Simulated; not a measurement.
CoO (NiAs type, space group No. 194), the unnamed program at the PBEsol level (PAW), all energies at zero smearing, with the estimated change up to a 700 eV cutoff added, with one set of potentials and settings (totals compare only within such a set). Cell of 4 atoms (2 Co, 2 O): -11305.123 eV.

```
element                                reference phase  E (eV/atom)
-------  ---------------------------------------------  -----------
Co       P6_3/mmc, 2 atoms in the cell, spin-polarised   -5093.0002
O            C2/m, 4 atoms in the cell, spin-polarised    -558.3609
```

Formation energy per atom, worked out: (-11305.123 − 2×(-5093.0002) − 2×(-558.3609))/4 = -0.600 eV/atom (-58 kJ per mol of atoms), at 0 K, without zero-point energy or fitted corrections.

The start of the workflow was typed in or built on a structure type; neither database checked (COD, Materials Project) lists it. It is not the phase usual at ambient conditions (space group No. 225). The cell was relaxed with PBEsol under the symmetry of its start, as lowered by the spin order; its stability against distortions is not shown here. Magnetic state: antiferromagnetic, chosen from 5 collinear starts compared on coarse meshes (ties went to the first, and starts can fall back to one state), not a proven ground state. No Hubbard U is applied. The references are the lowest solids computed at this level, not always the standard phases (solids in place of the gases).

Potentials: the earlier of the program's two PAW sets. The files were generated under PBE; for other functionals the program regenerates the frozen cores, and for LDA and PBEsol the local potential too.
